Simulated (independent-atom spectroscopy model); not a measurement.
# X-ray reflectivity of WS₂ / La₂O₃ / SrTiO₃

Calculated: specular X-ray reflectivity by Parratt recursion with Névot-Croce roughness and Henke factors; no beam divergence or background; θ is the grazing angle of incidence, not 2θ. Photon energy 10000 eV; layers from the top.

```
 layer  density (g/cm³)  thickness (nm)  roughness of its top (nm)
   WS₂             7.46            5.69                       0.37
 La₂O₃             5.93             6.3                       0.65
SrTiO₃             5.12       substrate                       0.66
```

(θ (°), log₁₀ R): (0.100, -0.02), (0.150, -0.03), (0.200, -0.05), (0.250, -0.17), (0.300, -0.63), (0.350, -1.05), (0.400, -1.47), (0.450, -1.80), (0.500, -2.03), (0.550, -2.26), (0.600, -2.53), (0.650, -2.81), (0.700, -2.96), (0.750, -2.98), (0.800, -3.02), (0.850, -3.11), (0.900, -3.25), (0.950, -3.40), (1.000, -3.51), (1.050, -3.60), (1.100, -3.72), (1.150, -3.87), (1.200, -4.03), (1.250, -4.16), (1.300, -4.22), (1.350, -4.25), (1.400, -4.30), (1.450, -4.38), (1.500, -4.48), (1.550, -4.57), (1.600, -4.65), (1.650, -4.73), (1.700, -4.82), (1.750, -4.94), (1.800, -5.05), (1.850, -5.14), (1.900, -5.20), (1.950, -5.26), (2.000, -5.33), (2.050, -5.41), (2.100, -5.49), (2.150, -5.57), (2.200, -5.65), (2.250, -5.73), (2.300, -5.81), (2.350, -5.90), (2.400, -5.99), (2.450, -6.08), (2.500, -6.15), (2.550, -6.23)

The reflectivity stays below one half from 0.3° on. Away from its ends the grid shows no minima deeper than 0.02 in log₁₀ R, and log₁₀ R is -6.2 at 2.55°.
